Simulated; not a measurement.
## In₅O and its competing phases

Method: DFT PBE, scalar-relativistic, plane waves, PAW. Settings: cutoff 420 eV, Γ-centred meshes spaced at most about 0.3 Å⁻¹, and about 0.25 Å⁻¹ or finer for metals (2π included), Gaussian smearing. No spin polarisation.

Energies over the elements count from the elements' standard structures at the same level (O₂ as a molecule), with no fitted energy shifts.

All energies are static (0 K, no zero-point motion).

The competitors are the elements and 4 reference phases of this chemical system (from databases or known types: In2O, In2O3, InO, InO2), relaxed at the same level; other known phases may be missing.

The candidate was reached from: random cell.

```cif
data_structure
_symmetry_space_group_name_H-M 'P 1'
_symmetry_Int_Tables_number 1
_cell_length_a 5.3034
_cell_length_b 5.3034
_cell_length_c 5.9655
_cell_angle_alpha 90.000
_cell_angle_beta 90.000
_cell_angle_gamma 120.000
_cell_volume 145.31
loop_
_atom_site_label
_atom_site_type_symbol
_atom_site_fract_x
_atom_site_fract_y
_atom_site_fract_z
_atom_site_occupancy
In1 In 0.00000 0.00000 0.50000 1
In2 In 0.33333 0.66667 0.24211 1
In3 In 0.66667 0.33333 0.24211 1
In4 In 0.66667 0.33333 0.75789 1
In5 In 0.33333 0.66667 0.75789 1
O1 O 0.00000 0.00000 0.00000 1
```

**Question.** Where does it stand against these competitors?

**Answer.** Not stable. Its formation energy is 0.132 eV/atom. The lowest competing mixture at this composition is this:

```json
{"phase": "In", "space group": "-", "source": "element", "share of atoms": "0.7222", "ΔE_f (eV/atom)": "-0.0017"}
{"phase": "In2O3", "space group": "Ia-3 (No. 206)", "source": "Materials Project", "share of atoms": "0.2778", "ΔE_f (eV/atom)": "-1.556"}
```

The lowest database cell of In (-0.0017) lies slightly below the reference, hence the non-zero entry.

The mixture lies at -0.433 eV/atom, and the candidate lies 0.56 eV/atom above it (0.57 eV/atom from unrounded values). The candidate matches no cell in the subsets of the Crystallography Open Database and the Materials Project at hand. The margin is far too high for a likely synthesis.
